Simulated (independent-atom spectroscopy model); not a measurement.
Simulated: angle-resolved photoelectron peak ratio of a uniform film on a substrate, with effective attenuation lengths from TPP-2M inelastic mean free paths (nominal band gaps) corrected for elastic scattering by the single-scattering albedo, Dirac-Hartree-Slater cross sections, magic-angle geometry in the dipole approximation. Angles are from the surface normal. Film SnO₂ (6.46 g/cm³) on InP (4.81 g/cm³), photon energy 9251.7 eV, peaks Sn 2p3/2 (film) and In 2p3/2 (substrate).

Attenuation lengths: 6.44 nm for the film peak in the film, 6.65 nm for the substrate peak in the film and 8.48 nm in the substrate.

Question: The model is R = R∞·[1 − exp(−d/(L_f cos θ))]/exp(−d/(L_s cos θ)), with L_f and L_s the lengths of the film and substrate peaks in the film, and R∞ = 1.078 the ratio of the two bulk signals. How thick is the film?

```csv
emission angle (°),film/substrate ratio
0,2.89
10,2.97
20,3.23
30,3.77
40,4.80
45,5.69
50,7.04
55,9.26
```

Answer: d = 8.6 nm. At normal emission 1 − exp(−d/L_f) = 0.737 and exp(−d/L_s) = 0.275, which gives R ≈ 2.89.
